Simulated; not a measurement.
YbSn:
Space group P4/mmm (No. 123); a = b = 3.449 Å, c = 4.435 Å, α = β = γ = 90.00°

```json
[
 {"atom": "Sn", "site": "1a", "symmetry": "4/mmm", "x": "0.0000", "y": "0.0000", "z": "0.0000"},
 {"atom": "Yb", "site": "1d", "symmetry": "4/mmm", "x": "0.5000", "y": "0.5000", "z": "0.5000"}
]
```

Relaxed at zero pressure with the unnamed program at the r²SCAN level (PAW).

**Question.** The volume is raised by 9 % and shape and atoms relax at that volume. What pressure results, and how do the axes share the change?

**Answer.** -3.6 GPa; a 3.4 %, b 3.4 %, c 2.0 %; the energy rises by 29 meV/atom.

**Question.** Give the new structure.

**Answer.** 
Space group P4/mmm (No. 123); a = b = 3.5651 Å, c = 4.5252 Å, α = β = γ = 90.00°

| atom | site | symmetry | x | y | z |
|---|---|---|---|---|---|
| Sn | 1a | 4/mmm | 0.0000 | 0.0000 | 0.0000 |
| Yb | 1d | 4/mmm | 0.5000 | 0.5000 | 0.5000 |

The phase is kept; no other phase was compared at this pressure.

The workflow started from an entry of the Crystallography Open Database (COD). Whether it is the stable phase at ambient conditions was not checked. Symmetry was held in the r²SCAN relaxation; whether a distortion lowers the energy is not shown. The workflow began spin-polarised and lost its moments. The result is for the non-magnetic state, with the 4f shell of Yb nearly full. The 4f shell is in the valence. No Hubbard U is applied. Axis ratios of metals converge slowly with the k-mesh, so a and c are less sure than the volume. Scalar-relativistic: spin–orbit coupling is off unless named, which matters more the heavier the elements.

Potentials: the later of the program's two PAW sets.
